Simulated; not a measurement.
Te3As2:
```yaml
crystal:
  lattice:
    - [2.03350, 1.17404, 10.21083]
    - [-2.03350, 1.17404, 10.21083]
    - [0.00000, -2.34808, 10.21083]
  atoms:
    - { symbol: As, position: [0.39387, 0.39387, 0.39387] }
    - { symbol: As, position: [0.60613, 0.60613, 0.60613] }
    - { symbol: Te, position: [0.00000, 0.00000, 0.00000] }
    - { symbol: Te, position: [0.22103, 0.22103, 0.22103] }
    - { symbol: Te, position: [0.77897, 0.77897, 0.77897] }
```

Relaxed with r²SCAN. Special points in fractions of this cell's reciprocal vectors: Γ (0.000, 0.000, 0.000); T (0.500, 0.500, 0.500); H2 (0.825, 0.175, 0.500); H0 (0.500, -0.175, 0.175); L (0.500, 0.000, 0.000); S0 (0.338, -0.338, 0.000); S2 (0.662, 0.000, 0.338); F (0.500, 0.000, 0.500).

**Question.** List the band energies nearest the valence-band maximum at these points for r²SCAN (plane waves, PAW).

**Answer.** In eV from the valence-band maximum; about four levels below and three above (degenerate sets whole), none deeper than 8.9 eV; points with the same levels are listed once.

```json
[
 {"k": "Γ", "below": "-1.96 -1.96 -0.73 -0.73 -0.21", "above": "0.65 0.71 0.71"},
 {"k": "T", "below": "-1.24 -0.81 -0.81 -0.57", "above": "0.89 0.92 0.92"},
 {"k": "H2", "below": "-3.30 -1.83 -0.92 -0.72", "above": "1.36 1.62 2.43"},
 {"k": "L", "below": "-3.15 -2.13 -0.94 -0.78", "above": "0.68 1.36 2.62"},
 {"k": "S0", "below": "-3.46 -1.82 -1.01 -0.68", "above": "1.28 1.99 2.17"},
 {"k": "F", "below": "-2.30 -1.71 -1.31 -1.17", "above": "0.75 1.67 1.86"}
]
```

Space group R-3m. The start of the workflow was typed in or built on a structure type; neither database checked (COD, Materials Project) lists it. COD files the formula under space group No. 12. Its standing as an ambient phase is unchecked. Symmetry was held in the r²SCAN relaxation; its stability against distortions is not shown here. The volume moved by 23 % from the start of the relaxation. Scalar-relativistic: spin–orbit coupling is off unless named, which matters more the heavier the elements.

Potentials: the earlier of the program's two PAW sets. The files were generated under PBE; for other functionals the program regenerates the frozen cores, and for LDA and PBEsol the local potential too.
